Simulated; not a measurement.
A geometry of ZnAu away from equilibrium: the start of the relaxation of a relaxed ZnAu cell with one Zn and one Au atom exchanged in a cell of 4 atoms. The numbers are results of PBE (plane waves to 420 eV, PAW, scalar-relativistic), not measurements. Γ-centred k-mesh 5×10×10 on the run's cell (coarser than for final values), Fermi–Dirac smearing 0.05 eV.

```xyz
4
Lattice="6.3735 0.0000 0.0000 0.0000 3.1868 0.0000 0.0000 0.0000 3.1868" Properties=species:S:1:pos:R:3:forces:R:3 pbc="T T T" free_energy=-32936.949 pressure_GPa=3.9
Zn     1.5934     1.5934     1.5934   -0.0435    0.0000    0.0000
Au     4.7802     1.5934     1.5934   -1.6686    0.0000    0.0000
Au     0.0000     0.0000     0.0000    1.6686    0.0000    0.0000
Zn     3.1868     0.0000     0.0000    0.0435    0.0000    0.0000
```

Positions in Å, forces in eV/Å, free energy of the cell in eV (comparable only within this code, potentials and settings). Largest force: 1.67 eV/Å, on Au2, Au3 (atoms numbered as listed); the geometry lies 0.12 eV/atom above the end of its relaxation.

No spin polarisation in the result.

The run could not lose the symmetry of its start.

The runs began from a structure in Materials Project; this end point is another cell, not compared with measured phases.
